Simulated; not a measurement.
Zone-centre modes in K2TlAgF6

Theory: DFT PBE, scalar-relativistic, plane waves, PAW. Settings: plane waves to 420 eV, k-mesh 6×6×6 (Γ-centred), Gaussian smearing 0.05 eV. Spin–orbit coupling is left out, which can shift energies with elements as heavy as these. No spin polarisation.

The undisturbed cell (relaxed at this level; it needn't be the usual structure):

```
K Tl Ag F
1.0
     0.00000    4.57134    4.57134
     4.57134    0.00000    4.57134
     4.57134    4.57134    0.00000
K Tl Ag F
2 1 1 6
Cartesian
  6.8570 6.8570 6.8570
  2.2857 2.2857 2.2857
  0.0000 0.0000 0.0000
  4.5713 4.5713 4.5713
  2.2059 4.5713 4.5713
  4.5713 4.5713 2.2059
  6.9368 4.5713 4.5713
  4.5713 2.2059 4.5713
  4.5713 6.9368 4.5713
  4.5713 4.5713 6.9368
```

Harmonic modes by finite displacements of 0.02 Å, without the LO–TO term.

Task: At this geometry, is the structure stable against these modes?

Result: No: 9 modes are unstable, the strongest at 95i cm⁻¹.

Task: List the wavenumbers in cm⁻¹.

Result: 95i, 95i, 95i, 54i, 54i, 54i, 42i, 42i, 42i, 0, 0, 0, 17, 17, 17, 107, 107, 107, 140, 140, 140, 159, 159, 159, 281, 281, 379, 381, 381, 381.

Cost: 1 run of about 3.6 core-minutes, on Arm Neoverse V2 (shared hosts).